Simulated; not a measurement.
The relaxed structure here is a generated cell of NbP: the first start was made by placing the elements on the sites of a structure type, and the end was not matched to a known phase here, so it may be hypothetical.

The end point of a relaxation of NbP. Calculation: r2SCAN (plane waves to 500 eV, PAW, scalar-relativistic).

```
CELL_PARAMETERS angstrom
      3.10771     0.00000     0.00000
      0.00000     3.10771     0.00000
      0.00000     0.00000     3.10771
ATOMIC_POSITIONS crystal
  P  0.00000 0.00000 0.00000
  Nb 0.50000 0.50000 0.50000
```

**Question.** Find the space group and the Wyckoff positions (tolerance 0.01 Å).

**Answer.** Space group Pm-3m (No. 221); a = b = c = 3.108 Å, α = β = γ = 90.00°

| atom | site | symmetry | x | y | z |
|---|---|---|---|---|---|
| P | 1a | m-3m | 0.0000 | 0.0000 | 0.0000 |
| Nb | 1b | m-3m | 0.5000 | 0.5000 | 0.5000 |

This is the CsCl type.

**Question.** Give the shortest distances between elements (the closest pairs, up to four, under 3.6 Å).

**Answer.** Nb–P 2.69 Å; P–P 3.11 Å; Nb–Nb 3.11 Å.

- Volume per atom: 15.01 Å³
- Band gap: no gap (metallic)
- Density of states at the Fermi level: about 0.38 states/eV/atom (0.05 eV Fermi–Dirac broadening, 15×15×15 k-mesh)

No spin polarisation in the result.

The run could not lose the symmetry of its start: the end is stationary, and may be a saddle point rather than a minimum.
